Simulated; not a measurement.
## BPd2 and its competing phases

Method: DFT PBE, scalar-relativistic, plane waves, PAW. All cells share a 420 eV cutoff and Γ-centred k meshes spaced at most about 0.3 Å⁻¹ (about 0.25 or finer for metals, 2π included). No spin polarisation.

Energies over the elements count from the elements' standard structures at the same level, with no fitted energy shifts.

All energies are static (0 K, no zero-point motion).

The competitors are the elements and 6 reference phases of this chemical system (from databases or known types: B2Pd5, B3Pd16, BPd2, BPd3, BPd5, BPd6), relaxed at the same level; other known phases may be missing.

The candidate was reached from: WSe2 type (P6_3/mmc).

Space group P6_3/mmc (No. 194). a = 2.913 Å, b = 2.913 Å, c = 10.336 Å, α = 90.00°, β = 90.00°, γ = 120.00°
```
atom  site  symmetry       x       y       z
   B    2c      -6m2  0.6667  0.3333  0.7500
  Pd    4f       3m. 0.3333  0.6667  0.8836
```

Task: Where does it stand against these competitors?

Result: Not the lowest form: another structure of the same formula lies lower. Its formation energy is -0.131 eV/atom. The lowest competing phase at this composition is this:

| phase | space group | source | share of atoms | ΔE_f (eV/atom) |
| --- | --- | --- | --- | --- |
| BPd2 | Pnnm (No. 58) | COD | 1.0000 | -0.275 |

The candidate lies 144 meV/atom above this phase. The candidate matches no cell in the subsets of the Crystallography Open Database and the Materials Project at hand. It is metastable at best. Whether it is a true minimum wasn't tested by phonons. It has the 2H molybdenite type.
